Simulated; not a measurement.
Relaxed candidate structures of MgC:

A. P6₃/mmc (No. 194), hP4; a = b = 3.906 Å, c = 4.449 Å, α = β = 90.00°, γ = 120.00°; Mg 2c (0.333, 0.667, 0.250); C 2d (0.667, 0.333, 0.250)

B. Fm-3m (No. 225), cF8, rock salt type; a = b = c = 4.6219 Å, α = β = γ = 90.00°; C 4a (0.000, 0.000, 0.000); Mg 4b (0.500, 0.500, 0.500)

C. F-43m (No. 216), cF8, zinc blende type; a = b = c = 5.0651 Å, α = β = γ = 90.00°; C 4c (0.250, 0.250, 0.250); Mg 4a (0.000, 0.000, 0.000)

**Question.** Rank these by energy per atom (lowest first), as PBE (plane waves to 420 eV, PAW, scalar-relativistic) gives it.

**Answer.** B (reference, the lowest among the structures calculated here), A (+0.06 eV/atom), C (+0.41 eV/atom)

Each run could gain symmetry but not lose that of its start, so entries can be saddle points. All of these are generated cells (placed on structure types, drawn at random, substituted or restacked) that were not matched to a known phase here. The real structure of this composition may not be among these, and whether this composition forms is not checked here. Static energies at zero pressure. The runs use different k-meshes, so differences are rounded accordingly. The energies are from runs without spin polarisation, so a magnetic state, which holes in the carbon 2p shell can favour, could lie lower.
